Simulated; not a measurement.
## LiAu4Se4Cl4O12: field gradients at two levels of theory

Cell: a computed structure from the Materials Project (it need not be an observed phase), taken as it stands.

```xyz
25
Lattice="4.4750 0.0000 0.0000 -0.0052 9.9340 0.0000 -0.0464 -1.0909 11.2930" Properties=species:S:1:pos:R:3 pbc="T T T"
Li    0.8938    7.1190    4.0569
Se    1.2971    0.8819    2.9519
Se    3.5225    1.8900   10.2962
Se    0.9559    6.9670    0.8943
Se    3.1061    7.9562    8.3643
Au    0.0408    3.8945    2.0816
Au   -0.0293   -1.0731   11.2814
Au    4.3955    4.9774    9.1747
Au    4.3891   -0.5387    5.6490
Cl    2.8660    4.3841    7.5756
Cl    1.4637    4.7276    3.7622
Cl    3.1815    7.3637    5.1098
Cl    1.2541    1.3318    6.0310
O     1.5449    0.2495    1.3429
O     1.3691    5.4709   10.5759
O     4.3889    1.9198    2.7712
O     4.1063    8.0972    0.7107
O     4.2207    5.8164    1.4355
O     0.3751    0.7673   10.5288
O     3.1105    3.3609    0.6365
O     0.0330    6.9102    8.5168
O     0.4592    9.3824    3.6271
O     0.2357    3.0879    9.8330
O     2.8832    8.5934    9.9693
O     3.9757   -0.6198    7.6836
```

Atom numbers follow the list; atoms alike are taken as one site, whose name carries the number of the first.

First run. The numbers come from a DFT calculation (PBE, plane waves and PAW, scalar-relativistic, 420 eV cutoff, Γ-centred 7×3×3 k-points, Fermi–Dirac smearing 0.05 eV).

| site | atom | V_zz (10²¹ V/m²) | η |
| --- | --- | --- | --- |
| Se2 | 2 | -30.3 | 0.10 |
| Se3 | 3 | -29.9 | 0.11 |
| Se4 | 4 | -30.2 | 0.07 |
| Se5 | 5 | -30.5 | 0.16 |
| Au6 | 6 | 4.56 | 0.85 |
| Au7 | 7 | 6.68 | 0.40 |
| Au8 | 8 | -8.90 | 0.69 |
| Au9 | 9 | -3.96 | 0.44 |
| Cl10 | 10 | 31.1 | 0.05 |
| Cl12 | 12 | 19.19 | 0.31 |
| O15 | 15 | 13.38 | 0.78 |
| O22 | 22 | 13.92 | 0.90 |
| O23 | 23 | 15.21 | 0.94 |
| O25 | 25 | 14.42 | 0.87 |

Second run. The same atoms and settings, except that the functional is r2SCAN, the cutoff is 500 eV and the mesh is 8×4×3.

Problem. What does the second run give?

Solution. 

```csv
site,atom,V_zz,η,change of V_zz
Se2,2,-32.4,0.10,-2.11
Se3,3,-31.8,0.10,-1.94
Se4,4,-32.2,0.05,-1.91
Se5,5,-32.6,0.16,-2.06
Au6,6,-4.24,0.24,–
Au7,7,-6.28,0.52,–
Au8,8,4.53,0.83,–
Au9,9,2.49,0.51,+6.45
Cl10,10,30.6,0.06,-0.53
Cl12,12,18.40,0.31,-0.79
O15,15,14.05,0.75,+0.67
O22,22,14.55,0.88,+0.63
O23,23,15.68,0.94,+0.47
O25,25,15.04,0.86,+0.62
```

The largest change of V_zz along a kept axis is on Au9, from -3.96 to 2.49. In per cent, |V_zz| changes by +6 to +7 on Se, -4 to -2 on Cl, +3 to +5 on O (all sites that start above 2, bar those whose gradient vanishes or changes sign or whose main axis turns by over 40°). On Au9 V_xx and V_yy change places (or their axes turn by over 50°), so the two values of η hide a larger change. V_zz changes sign on Au9 (axis turned by 39°). On Au8, Au7, Au6 the largest principal value lies along another axis in the second run, so the two V_zz can't be compared directly. The table leaves out 11 of the 25 sites, with |V_zz| up to 29.13; their tensors move by 0.83 at most along any direction. The statements above cover all sites.

Spin–orbit coupling is left out, which by the program's warning shifts gradients at and beside heavy atoms such as Au by some per cent, and by up to a factor of two.
For the first run: The largest force is 0.3 eV/Å, so the atoms aren't at the calculated equilibrium and relaxing them would move these values. With these PAW files V_zz is typically within 2 to 3 % of all-electron values, but misses above 10 % occur on Li.
For the second run: At this cell the principal stresses reach 5 GPa in size with r2SCAN, which can matter for small gradients. The largest force is 1.0 eV/Å, so the atoms aren't at the calculated equilibrium and relaxing them would move these values. With these PAW files V_zz is typically within 2 to 3 % of all-electron values, but misses above 10 % occur on Au, Li.

Timing: of two timed runs behind this (inputs of 25 atoms), the shorter took 7.4 min of wall time and the longer 20 min, on 2 threads of Intel Xeon at 2.5 GHz (Skylake/Cascade Lake). Launch command: `dft run input.yaml --threads 2 --pin off --max-ram 5120MiB --backend cpu --events-out ev --progress --plain --runs-dir out`. The hosts were shared with other jobs. The program was a development build.
